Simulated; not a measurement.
BiB2As, ordered on the zincblende lattice (R3m) with 4 atoms a cell, relaxed with r2SCAN, was run under altered settings. All numbers are computed, without spin polarisation but where a row says otherwise.

```yaml
crystal:
  lattice:
    - [1.81775, 1.04948, 5.96274]
    - [-1.81775, 1.04948, 5.96274]
    - [0.00000, -2.09896, 5.96274]
  atoms:
    - { symbol: As, position: [0.00191, 0.00191, 0.00191] }
    - { symbol: Bi, position: [0.49922, 0.49922, 0.49922] }
    - { symbol: B, position: [0.63266, 0.63266, 0.63266] }
    - { symbol: B, position: [0.11620, 0.11620, 0.11620] }
```

The base run's other keys:
```yaml
kpoints:
  mp_grid: { grid: [4, 4, 4] }
hamiltonian:
  xc: hse06
scf:
  occupations: { method: fixed }
  n_extra_bands: 5
```

It takes 17 iterations with 1297 plane waves at 420 eV and 13 k points, and leaves a mean stress of -1.65 GPa. The gap over this mesh is 0.934 eV. It ran on 4 threads of Arm Neoverse N1, with other jobs on the host.

Outcomes, with energy and stress as changes against the base:
```
                                  setting    outcome  ΔF (meV/atom)  Δ mean stress (GPa)  gap on the mesh (eV)  iterations  wall time
PBE hybrid, exx coeff 0.15, omega 0.5 1/Å  converged              –                 +2.0                 0.495          15       29 s
                scf.exx.ecutfock_ratio: 2  converged            0.0                  0.0                 0.934          17       29 s
                scf.exx.max_outer_iter: 1    refused              –                    –                     –           –      2.2 s
                       basis.ecutwfc: 500  converged           -1.2                  0.0                 0.934          17       43 s
```
A dash marks a value that wasn't obtained or can't be compared. Stress is positive in compression. The base took 31 s.

- PBE hybrid, exx coeff 0.15, omega 0.5 1/Å. That is 15 % exact exchange, screened with ω = 0.5 1/Å, against HSE06's 25 % screened at 0.208 1/Å. The mean stress moves by +2.0 GPa and the gap on the mesh by -0.438 eV (to 0.495). Totals of different functionals aren't comparable.
- scf.exx.max_outer_iter: 1. The input is refused before any iteration. Error: invalid value for `scf.exx.max_outer_iter`: an exchange loop that starts behind the semilocal warm-up accepts no state before cycle 2, and this deck runs one: type 2 or more, or drop the key
- basis.ecutwfc: 500. 1743 plane waves in place of 1297. The free energy moves by -1.2 meV an atom, the mean stress by 0.0 GPa and the gap on the mesh by 0.000 eV (to 0.934). The base cutoff was converged to that degree.

Within 1 meV an atom, 0.1 GPa and 0.005 eV of the base stay: scf.exx.ecutfock_ratio: 2.

Spin-orbit coupling is left out; in compounds of Pb, Bi, Tl or Hg it can lower a gap by up to about 1 eV, split its edges or invert the bands.

The program warns that its thresholds are loose for a hybrid's stress.

The meshes of the hybrids are coarse, so their gaps aren't converged to the digits shown.
